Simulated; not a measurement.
Problem. Monolayer YGe₂P₄ (MA2Z4 (octahedral core, outer Z over the far inner Z)-type, P-3m1 in the vacuum cell, 7 atoms) is relaxed with DFT-PBE with PAW potentials. What in-plane lattice and thickness result?

Solution. a = 3.768 Å; 10.03 Å between the outermost nuclei.

Electronic character: metallic. Work function: 5.45 eV. Gap with spin–orbit coupling: none. Highest zone-centre frequency: 50.8 meV. Dynamical stability at Γ: no clearly imaginary mode.

The layer was typed in or built on a layer type; whether it exists free-standing was not checked. Symmetry was held in the PBE relaxation. The workflow began spin-polarised and lost its moments. Scalar-relativistic: spin–orbit coupling is off unless named, which matters more the heavier the elements.

Potentials: the later of the program's two PAW sets.
